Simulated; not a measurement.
# How far is this MgZn2O3 from the hull?

These are results of DFT PBE, scalar-relativistic, plane waves, PAW, not measurements. Settings: cutoff 420 eV, Γ-centred meshes spaced at most about 0.3 Å⁻¹ (2π included), Gaussian smearing. No spin polarisation.

Energies over the elements count from the elements' standard structures at the same level (O₂ as a molecule), with no fitted energy shifts.

Temperature and zero-point effects are left out.


The candidate was reached from: Mg and Zn ordered on wurtzite sites.

```
Mg Zn O
1.0
     3.29058    0.00000    0.00000
    -1.64529    2.84972    0.00000
     0.00000    0.00000   15.71594
Mg Zn O
2 4 6
Direct
  0.33333 0.66667 0.33176
  0.66667 0.33333 0.83176
  0.33333 0.66667 0.00000
  0.33333 0.66667 0.66773
  0.66667 0.33333 0.16773
  0.66667 0.33333 0.50000
  0.33333 0.66667 0.12799
  0.33333 0.66667 0.45930
  0.33333 0.66667 0.79532
  0.66667 0.33333 0.29532
  0.66667 0.33333 0.62799
  0.66667 0.33333 0.95930
```

The lowest competing mixture at this composition:

```
phase       space group             source  share of atoms  ΔE_f (eV/atom)
  MgO   Fm-3m (No. 225)  Materials Project          0.3333          -2.685
  ZnO  P6_3mc (No. 186)                COD          0.6667          -1.424
```

**Question.** What are the hull's energy here, the candidate's formation energy and its margin?

**Answer.** The hull lies at -1.844 eV/atom, the weighted sum of the last column. The candidate has -1.825 eV/atom, which is at least 19 meV/atom above it. The candidate matches no cell in the subsets of the Crystallography Open Database and the Materials Project at hand. Whether it is a true minimum wasn't tested by phonons.
